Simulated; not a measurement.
ZrIr₃ (Cu3Au type, Pm-3m), a = b = c = 3.977 Å, α = β = γ = 90.00°.

Relaxed with PBE.

Question: Tabulate the valence density and the electron localisation function along the shortest Zr–Ir contact (2.81 Å), plane-wave PAW PBE.

Answer: 

```tsv
distance from Zr (Å)	density (e/Å³)	ELF
0.28	3.92	0.39
0.42	4.12	0.70
0.56	3.39	0.80
0.70	2.23	0.79
0.84	1.23	0.62
0.98	0.64	0.32
1.12	0.39	0.17
1.27	0.32	0.18
1.41	0.33	0.28
1.55	0.41	0.37
1.69	0.59	0.40
1.83	0.96	0.45
1.97	1.80	0.55
2.11	3.46	0.66
2.25	5.71	0.71
2.39	7.75	0.68
2.53	8.85	0.55
```

The density is the valence pseudo-density with augmentation charge, so density and ELF within about 1 Å of a nucleus are not all-electron values.

The workflow started from a Materials Project entry (that database holds measured and hypothetical structures alike); the Crystallography Open Database files this formula in space group No. 221, but the cells were not matched. Its standing as an ambient phase is unchecked. Symmetry was held in the PBE relaxation; of distortions, only those at the zone centre were tested. No spin polarisation was allowed. Scalar-relativistic: spin–orbit coupling is off unless named, which matters more the heavier the elements.

Potentials: the later of the program's two PAW sets.
